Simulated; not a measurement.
# Relaxation of HfCo$_{3}$B$_{2}$

These are results of an electronic-structure code, DFT r2SCAN, scalar-relativistic, plane waves, PAW, not measurements. Run with 500 eV cutoff, 12×12×12 k-mesh, Gaussian smearing of 0.10 eV, no spin polarisation.

What was changed: relaxed at 25 GPa.

Spin–orbit coupling is left out, which can shift energies with elements as heavy as these.

Other phases may be more stable at this pressure.

Command:

```bash
dft run input.yaml --threads 1 --pin off --max-ram 2560MiB --backend cpu --events-out ev --progress --plain --runs-dir out
```

Input:

```yaml
crystal:
  lattice:
    - [4.6576119154, 0.0, 0.0]
    - [-2.3288059577, 4.0336102397, 0.0]
    - [0.0, 0.0, 2.9558307702]
  atoms:
    - { symbol: Hf, position: [0.0, 0.0, 0.0] }
    - { symbol: Co, position: [0.5, 0.0, 0.5] }
    - { symbol: Co, position: [0.5, 0.5, 0.5] }
    - { symbol: Co, position: [0.0, 0.5, 0.5] }
    - { symbol: B, position: [0.3333333333, 0.6666666667, 0.0] }
    - { symbol: B, position: [0.6666666667, 0.3333333333, 0.0] }
basis:
  ecutwfc: 500
kpoints:
  mp_grid: { grid: [12, 12, 12] }
hamiltonian:
  xc: r2scan
scf:
  occupations: { method: gaussian, width: 0.1 }
output:
  forces: true
  stress: true
  eigenvalues: true
relax:
  adjacent_minimum: "off"
  f_tol: 0.008
  max_steps: 50
  cell: { stress_tol: 0.08, p_target: 25.0 }
```

F is the free energy. Steps run on the plane waves of an earlier cell, but the last one, and at times one on the way, on a freshly chosen basis, so a repeated geometry can differ a little in energy. The relaxation lowers the enthalpy F + PV at the target pressure, so F itself can rise.

Steps:

```csv
step,F − F(1) (eV),largest force component (eV/Å),V (Å³/atom),P (GPa)
1,0.0000,0.000,9.255,25.68
2,-0.0114,0.000,9.267,25.19
3,-0.0158,0.000,9.272,25.00
4,-0.0159,0.000,9.272,25.00
```

Relaxed structure:

```yaml
crystal:
  lattice:
    - [4.65992, 0.00000, 0.00000]
    - [-2.32996, 4.03561, 0.00000]
    - [0.00000, 0.00000, 2.95824]
  atoms:
    - { symbol: Hf, position: [0.00000, 0.00000, 0.00000] }
    - { symbol: Co, position: [0.50000, 0.00000, 0.50000] }
    - { symbol: Co, position: [0.50000, 0.50000, 0.50000] }
    - { symbol: Co, position: [0.00000, 0.50000, 0.50000] }
    - { symbol: B, position: [0.33333, 0.66667, 0.00000] }
    - { symbol: B, position: [0.66667, 0.33333, 0.00000] }
```

It takes space group P6/mmm (No. 191, hexagonal). The conventional cell has a = 4.660 Å, b = 4.660 Å, c = 2.958 Å, α = 90.00°, β = 90.00°, γ = 120.00°. Hf (site symmetry 6/mmm) is surrounded by 6 B at 2.69 Å and 12 Co at 2.76 Å and 2 Hf at 2.96 Å. Co (site symmetry mmm) is surrounded by 4 B at 2.00 Å. B (site symmetry -6m2) is surrounded by 6 Co at 2.00 Å.

The run converged. Time: 110 s on 1 thread of Intel(R) Xeon(R) Platinum 8488C (Sapphire Rapids) (shared host), peak memory 0.83 GiB.